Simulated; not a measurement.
LiF:
```yaml
crystal:
  lattice:
    - [0.00000, 2.00533, 2.00533]
    - [2.00533, 0.00000, 2.00533]
    - [2.00533, 2.00533, 0.00000]
  atoms:
    - { symbol: Li, position: [0.00000, 0.00000, 0.00000] }
    - { symbol: F, position: [0.50000, 0.50000, 0.50000] }
```

Relaxed with HSE06. Special points in fractions of this cell's reciprocal vectors: Γ (0.000, 0.000, 0.000); X (0.500, 0.000, 0.500); U (0.625, 0.250, 0.625); K (0.375, 0.375, 0.750); L (0.500, 0.500, 0.500); W (0.500, 0.250, 0.750).

**Question.** List the band energies nearest the valence-band maximum at these points for the unnamed program at the HSE06 level (PAW).

**Answer.** In eV from the valence-band maximum; the three highest valence levels and at most one level above, none deeper than 8.9 eV; … stands for higher levels left out; points with the same levels are listed once.

```csv
k,below,above
Γ,0.00 0.00 0.00,11.52 …
X,-3.18 -1.07 -1.07,17.55 …
U,-2.64 -1.67 -0.79,17.03 …
L,-2.69 -0.25 -0.25,13.21 …
W,-2.20 -2.20 -0.86,…
```

Space group Fm-3m (rock salt). The HSE06 relaxation kept the symmetry of its start. The hybrid was solved on a 9×9×9 mesh, the path and, where they were found, the r²SCAN edge points; its band edges are the extreme levels among these.

Potentials: the later of the program's two PAW sets.
